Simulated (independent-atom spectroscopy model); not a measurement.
X-ray reflectivity of AlN / GaN

Model calculation of the specular X-ray reflectivity by Parratt recursion with Névot-Croce roughness and Henke factors; no beam divergence or background; θ is the grazing angle of incidence, not 2θ. Photon energy 8047.8 eV; layers from the top.

| layer | density (g/cm³) | thickness (nm) | roughness of its top (nm) |
| --- | --- | --- | --- |
| AlN | 3.12 | 22.5 | 0.59 |
| GaN | 6.15 | substrate | 0.27 |

(θ (°), log₁₀ R): (0.090, 0.00), (0.130, -0.01), (0.170, -0.01), (0.210, -0.02), (0.250, -0.03), (0.290, -0.26), (0.330, -0.12), (0.370, -1.36), (0.410, -1.89), (0.450, -1.48), (0.490, -1.72), (0.530, -2.60), (0.570, -3.06), (0.610, -2.30), (0.650, -2.30), (0.690, -2.77), (0.730, -5.06), (0.770, -3.12), (0.810, -2.80), (0.850, -2.95), (0.890, -3.63), (0.930, -4.59), (0.970, -3.42), (1.010, -3.25), (1.050, -3.50), (1.090, -4.43), (1.130, -4.45), (1.170, -3.73), (1.210, -3.66), (1.250, -4.00), (1.290, -5.20), (1.330, -4.55), (1.370, -4.04), (1.410, -4.05), (1.450, -4.45), (1.490, -5.64), (1.530, -4.71), (1.570, -4.35), (1.610, -4.40), (1.650, -4.86)

The reflectivity stays below one half from 0.37° on. Away from its ends the grid shows 8 minima deeper than 0.02 in log₁₀ R, and log₁₀ R is -4.9 at 1.65°.
